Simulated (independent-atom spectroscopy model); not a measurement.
# X-ray reflectivity of Pd / HfO₂ / Ni / SiC

Simulated: specular X-ray reflectivity by Parratt recursion with Névot-Croce roughness and Henke factors; no beam divergence or background; θ is the grazing angle of incidence, not 2θ. Photon energy 8047.8 eV; layers from the top.

```tsv
layer	density (g/cm³)	thickness (nm)	roughness of its top (nm)
Pd	10.39	10.1	0.67
HfO₂	8.59	10.7	0.45
Ni	8.32	55.7	0.59
SiC	3.21	substrate	0.7
```

(θ (°), log₁₀ R): (0.060, -0.01), (0.070, -0.01), (0.080, -0.01), (0.090, -0.02), (0.100, -0.02), (0.110, -0.02), (0.120, -0.02), (0.130, -0.02), (0.140, -0.03), (0.150, -0.03), (0.160, -0.03), (0.170, -0.03), (0.180, -0.04), (0.190, -0.04), (0.200, -0.04), (0.210, -0.04), (0.220, -0.05), (0.230, -0.05), (0.240, -0.05), (0.250, -0.05), (0.260, -0.06), (0.270, -0.06), (0.280, -0.07), (0.290, -0.07), (0.300, -0.07), (0.310, -0.08), (0.320, -0.09), (0.330, -0.09), (0.340, -0.10), (0.350, -0.11), (0.360, -0.12), (0.370, -0.14), (0.380, -0.17), (0.390, -0.22), (0.400, -0.26), (0.410, -0.25), (0.420, -0.33), (0.430, -0.34), (0.440, -0.37), (0.450, -0.49), (0.460, -0.51), (0.470, -0.53), (0.480, -0.70), (0.490, -0.80), (0.500, -0.76), (0.510, -0.86), (0.520, -1.10), (0.530, -1.14), (0.540, -1.06), (0.550, -1.19)

The reflectivity stays below one half from 0.42° on. Away from its ends the grid shows 2 minima deeper than 0.02 in log₁₀ R, and log₁₀ R is -1.2 at 0.55°.
